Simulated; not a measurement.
# Fe started on a Li site in rocksalt LiF, 64 atoms, charge 0

Computed with DFT, PBEsol, PAW, plane waves.

Command:

```sh
dft run in.yaml --threads 2 --pin off --max-ram 20900MiB --runs-dir r --events-out ev --progress --plain --backend cuda --devices 0, --max-vram 18GiB
```

The input less its lattice and atoms (starting moments on atoms near the defect: 1 μB in all):

```yaml
crystal:
  symmetry: { detect: false }
kpoints:
  mp_grid: { grid: [1, 1, 1], shift: [0.25, 0.25, 0.25] }
hamiltonian:
  xc: pbesol
magnetization:
  spin_polarized: true
scf:
  occupations: { method: fermi_dirac, width: 0.01 }
relax:
  f_tol: 0.03
  max_steps: 80
  escape_saddle: false
  adjacent_minimum: "off"
output:
  forces: true
  eigenvalues: true
  populations: true
```

Start:

```
F Li Fe
1.0
     8.01519    0.00000    0.00000
     0.00000    8.01519    0.00000
     0.00000    0.00000    8.01519
F Li Fe
32 31 1
Cartesian
  2.0018 0.0160 0.0143
  2.0003 7.9742 3.9746
  1.9995 3.9967 0.0164
  1.9767 4.0209 4.0179
  6.0094 8.0084 8.0069
  6.0063 0.0196 3.9993
  5.9866 3.9750 7.9962
  6.0061 4.0095 4.0006
  7.9793 2.0128 0.0237
  8.0149 1.9984 3.9963
  0.0017 6.0125 0.0497
  8.0106 6.0458 3.9787
  4.0432 1.9812 0.0349
  4.0061 2.0330 4.0014
  3.9946 5.9972 0.0049
  4.0115 5.9946 4.0092
  0.0236 0.0260 1.9955
  0.0008 0.0094 5.9918
  8.0147 4.0304 2.0017
  8.0073 3.9841 5.9861
  4.0210 0.0312 1.9808
  3.9662 0.0034 5.9954
  4.0367 4.0099 2.0113
  3.9978 3.9878 6.0036
  2.0028 2.0126 2.0188
  2.0081 2.0049 6.0194
  1.9898 6.0159 1.9728
  2.0264 6.0303 6.0210
  6.0094 2.0276 1.9997
  5.9996 2.0177 5.9965
  6.0094 6.0254 2.0137
  5.9829 5.9992 6.0130
  0.0071 7.9825 0.0335
  8.0129 0.0130 4.0143
  8.0019 3.9925 0.0217
  0.0059 4.0009 4.0060
  4.0015 8.0131 0.0203
  4.0190 0.0059 4.0090
  4.0028 4.0059 7.9995
  2.0326 1.9841 0.0147
  2.0109 1.9988 4.0320
  2.0102 5.9903 8.0137
  2.0010 6.0438 3.9782
  6.0272 2.0174 8.0128
  5.9947 2.0213 3.9782
  6.0167 5.9821 7.9874
  6.0315 5.9972 4.0352
  2.0352 0.0348 2.0256
  2.0218 0.0316 6.0465
  1.9980 4.0048 1.9886
  1.9883 4.0098 5.9940
  6.0111 0.0471 1.9650
  6.0148 0.0365 5.9870
  6.0373 3.9896 2.0149
  6.0181 4.0399 6.0028
  8.0082 1.9973 1.9971
  0.0156 2.0124 6.0108
  8.0104 6.0457 1.9853
  7.9977 5.9998 6.0300
  4.0346 2.0241 1.9759
  4.0116 1.9894 6.0170
  4.0063 6.0295 2.0024
  4.0395 6.0278 6.0194
  3.9817 4.0141 4.0351
```

Steps:

```json
{"step": "start", "energy less the first (eV)": "0.000", "largest force component (eV/Å)": "2.254"}
{"step": "1", "energy less the first (eV)": "-0.634", "largest force component (eV/Å)": "1.159"}
{"step": "2", "energy less the first (eV)": "-0.953", "largest force component (eV/Å)": "0.054"}
{"step": "3", "energy less the first (eV)": "-0.953", "largest force component (eV/Å)": "0.054"}
{"step": "4", "energy less the first (eV)": "-0.958", "largest force component (eV/Å)": "0.038"}
{"step": "5", "energy less the first (eV)": "-0.959", "largest force component (eV/Å)": "0.002"}
```

A structure on the way, about -0.95 eV from the start:

```
F Li Fe
1.0
     8.01519    0.00000    0.00000
     0.00000    8.01519    0.00000
     0.00000    0.00000    8.01519
F Li Fe
32 31 1
Direct
  0.24933 0.00041 0.99975
  0.24774 0.00083 0.49978
  0.24752 0.50019 0.00021
  0.23282 0.50127 0.50084
  0.75089 0.00053 0.99978
  0.75256 0.00039 0.50003
  0.75248 0.50049 0.99954
  0.76659 0.49996 0.49877
  0.99976 0.24975 0.00011
  0.00018 0.24819 0.49985
  0.00020 0.75106 0.99966
  0.99974 0.75305 0.49980
  0.50019 0.24779 0.99970
  0.50081 0.23389 0.49877
  0.50020 0.75315 0.00006
  0.49979 0.76737 0.50020
  0.00012 0.00075 0.24923
  0.00040 0.00027 0.75049
  0.00018 0.50054 0.24741
  0.99930 0.50038 0.75248
  0.49989 0.00060 0.24742
  0.49991 0.00089 0.75215
  0.50111 0.49971 0.23316
  0.49899 0.50110 0.76691
  0.24976 0.25039 0.24965
  0.24969 0.25026 0.75020
  0.24979 0.75074 0.24959
  0.25074 0.74980 0.74950
  0.74966 0.25081 0.25037
  0.75019 0.25016 0.75009
  0.75036 0.75102 0.24946
  0.74995 0.75071 0.75018
  0.00044 0.00005 0.00012
  0.00010 0.00076 0.49980
  0.00026 0.50055 0.00017
  0.99986 0.50025 0.49949
  0.49988 0.00015 0.99994
  0.50033 0.00059 0.49979
  0.49989 0.50084 0.99996
  0.24941 0.24958 0.99990
  0.24784 0.24799 0.50003
  0.24951 0.75081 0.99994
  0.24535 0.75499 0.49858
  0.75084 0.25016 0.00015
  0.75457 0.24608 0.50081
  0.75119 0.75109 0.00015
  0.75312 0.75337 0.49963
  0.24935 0.00074 0.24960
  0.24939 0.00021 0.75050
  0.24741 0.50046 0.24780
  0.24531 0.49934 0.75472
  0.75080 0.00094 0.24905
  0.75131 0.00069 0.75080
  0.75441 0.50135 0.24542
  0.75213 0.50060 0.75233
  0.00004 0.24985 0.24935
  0.99991 0.24985 0.75070
  0.00019 0.75160 0.24939
  0.00015 0.75077 0.75010
  0.49905 0.24615 0.24510
  0.50030 0.24789 0.75258
  0.50014 0.75316 0.24739
  0.50145 0.75549 0.75444
  0.49958 0.50079 0.50016
```

End:

```xyz
64
Lattice="8.0152 0.0000 0.0000 0.0000 8.0152 0.0000 0.0000 0.0000 8.0152" Properties=species:S:1:pos:R:3 pbc="T T T"
F     1.9981    0.0023    8.0124
F     1.9830    0.0036    4.0054
F     1.9831    4.0104    8.0139
F     1.8684    4.0086    4.0042
F     6.0182    0.0062    0.0009
F     6.0332    0.0048    4.0081
F     6.0333    4.0131    8.0148
F     6.1475    4.0151    4.0092
F     8.0138    2.0017    0.0010
F     8.0150    1.9867    4.0080
F     0.0025    6.0219    8.0123
F     0.0012    6.0369    4.0054
F     4.0068    1.9867    8.0147
F     4.0051    1.8725    4.0091
F     4.0095    6.0369    8.0139
F     4.0114    6.1511    4.0040
F     8.0139    0.0060    1.9966
F     0.0025    0.0023    6.0168
F     8.0152    4.0131    1.9816
F     0.0009    4.0105    6.0319
F     4.0067    0.0046    1.9817
F     4.0094    0.0039    6.0318
F     4.0058    4.0142    1.8674
F     4.0109    4.0091    6.1461
F     2.0030    2.0081    2.0029
F     2.0044    2.0068    6.0104
F     2.0046    6.0153    2.0019
F     2.0138    6.0061    6.0011
F     6.0028    2.0172    2.0123
F     6.0117    2.0082    6.0115
F     6.0119    6.0169    2.0028
F     6.0132    6.0156    6.0105
Li    0.0007    0.0041    8.0144
Li    0.0005    0.0045    4.0066
Li    0.0007    4.0119    8.0144
Li    0.0003    4.0113    4.0064
Li    4.0081    0.0040    8.0142
Li    4.0085    0.0042    4.0068
Li    4.0078    4.0121    8.0143
Li    2.0002    2.0038    8.0142
Li    1.9837    1.9871    4.0069
Li    2.0034    6.0163    8.0115
Li    1.9791    6.0409    3.9955
Li    6.0127    2.0075    0.0021
Li    6.0370    1.9829    4.0180
Li    6.0164    6.0196    8.0145
Li    6.0329    6.0365    4.0066
Li    2.0003    0.0043    1.9989
Li    2.0033    0.0013    6.0113
Li    1.9837    4.0117    1.9827
Li    1.9790    4.0005    6.0357
Li    6.0128    0.0072    2.0019
Li    6.0165    0.0042    6.0150
Li    6.0370    4.0230    1.9777
Li    6.0324    4.0120    6.0311
Li    8.0130    2.0072    2.0019
Li    0.0004    2.0040    6.0148
Li    0.0006    6.0198    1.9990
Li    0.0033    6.0162    6.0110
Li    3.9967    1.9829    1.9778
Li    4.0082    1.9870    6.0317
Li    4.0082    6.0366    1.9821
Li    4.0196    6.0409    6.0356
Fe    4.0077    4.0120    4.0068
```

Self-consistency was reached.


Task: How much energy did the relaxation gain, and which atom moved most?

Result: 0.96 eV in 5 steps, from a start with small random displacements; atom 14 (F) moved 0.16 Å, the median atom 0.03 Å (drift of the whole cell removed).

The moment started at 1 μB and ended at 3.0 μB; no other spin state is shown. The one k point has no symmetry partners, which can distort the end along one axis.
